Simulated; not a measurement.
## Field gradients at the nuclei in NaSnPCO₇

The cell is a computed structure from the Materials Project (it need not be an observed phase).

```xyz
22
Lattice="5.3202 0.0000 0.0000 0.0000 6.6142 0.0000 -0.3905 0.0000 9.3289" Properties=species:S:1:pos:R:3 pbc="T T T"
Na    0.9657    3.4406    7.3155
Na    3.9640    0.1335    2.0134
Sn    3.9041    1.5582    6.1341
Sn    1.0256    4.8653    3.1948
P     3.6380    4.9149    5.2958
P     1.2917    1.6078    4.0331
C     3.4933    1.7120    8.6244
C     1.4364    5.0191    0.7046
O     1.2679    4.9893    8.8233
O     4.7125    1.6963    8.0606
O     2.5144    1.7433    7.6800
O     3.9319    6.1253    6.1970
O     4.0339    3.6784    6.1255
O     0.5103    1.6904    5.3744
O     2.1082    4.8436    4.9557
O     2.8214    1.5365    4.3732
O     4.4194    4.9974    3.9546
O     0.8958    0.3713    3.2034
O     0.9978    2.8182    3.1319
O     2.4152    5.0504    1.6489
O     0.2171    5.0034    1.2683
O     3.6618    1.6822    0.5056
```

Atom numbers follow the list; atoms alike are taken as one site, whose name carries the number of the first.

Level of theory: DFT, r2SCAN, plane waves and PAW, scalar-relativistic, 500 eV cutoff, Γ-centred 5×4×3 k-points, Fermi–Dirac smearing 0.02 eV.

C_Q = eQV_zz/h, which is 24.18 MHz for Q = 1 b and V_zz = 10²¹ V/m²; η = (V_xx − V_yy)/V_zz.

²³Na: I = 3/2, Q = 104.0 mb; O-17: I = 5/2, Q = -25.58 mb. Quadrupole moments are those of Pyykkö's year-2017 table.

Problem. Which values are expected at the nuclei?

Solution. 

| site | atoms (order as listed) | first shell | V_zz (10²¹ V/m²) | η | C_Q (MHz) |
| --- | --- | --- | --- | --- | --- |
| Na | 1, 2 | 5 O at 2.18–2.65 Å; also 1 O at 2.97 Å | 1.19 | 0.96 | 2.99 |
| Sn | 3, 4 | 6 O at 2.05–2.12 Å | -5.99 | 0.53 | – |
| P | 5, 6 | 4 O at 1.54–1.57 Å | -1.38 | 0.42 | – |
| C | 7, 8 | 3 O at 1.23–1.36 Å | 2.55 | 0.82 | – |
| O9 | 9, 22 | 1 C at 1.23 Å, 1 Na at 2.18 Å, angle 132° | -13.94 | 0.56 | 8.62 |
| O10 | 10, 21 | 1 C at 1.34 Å, 1 Sn at 2.09 Å, angle 92°; also 1 Na at 2.46 Å | 12.30 | 0.25 | -7.61 |
| O11 | 11, 20 | 1 C at 1.36 Å, 1 Sn at 2.09 Å, 1 Na at 2.33 Å | 12.71 | 0.32 | -7.86 |
| O12 | 12, 19 | 1 P at 1.54 Å, 1 Sn at 2.05 Å, angle 140° | 11.88 | 0.29 | -7.35 |
| O13 | 13, 18 | 1 P at 1.54 Å, 1 Sn at 2.12 Å, angle 142°; also 2 Na at 2.56–3.30 Å | 11.11 | 0.30 | -6.87 |
| O14 | 14, 17 | 1 P at 1.55 Å, 1 Sn at 2.08 Å, angle 141°; also 1 Na at 2.65 Å | 11.69 | 0.43 | -7.23 |
| O15 | 15, 16 | 1 P at 1.57 Å, 1 Sn at 2.07 Å, angle 134°; also 1 Na at 2.97 Å | 11.73 | 0.50 | -7.26 |


Sn, P, C have no stable isotope with a ground-state quadrupole moment in the table, so no C_Q is given.

At this cell the principal stresses reach 6 GPa in size with r2SCAN, which can matter for small gradients. The largest force is 1.3 eV/Å, so the atoms aren't at the calculated equilibrium and relaxing them would move these values. Without spin–orbit coupling (the program notes it for Sn) the gradients can shift by some per cent, and by up to a factor of two, as the program warns. With these PAW files V_zz is typically within 2 to 3 % of all-electron values, but misses above 10 % occur on Sn. Where η is near 1 the sign of V_zz means little.

Time and hardware: the run behind this (22 atoms in its input) took 4.1 min of wall time on one thread of Arm Neoverse V2. Launch command: `dft run input.yaml --threads 1 --pin off --max-ram 2560MiB --backend cpu --events-out ev --progress --plain --runs-dir out`. The host was shared, so the time is rough. The program was a development build.
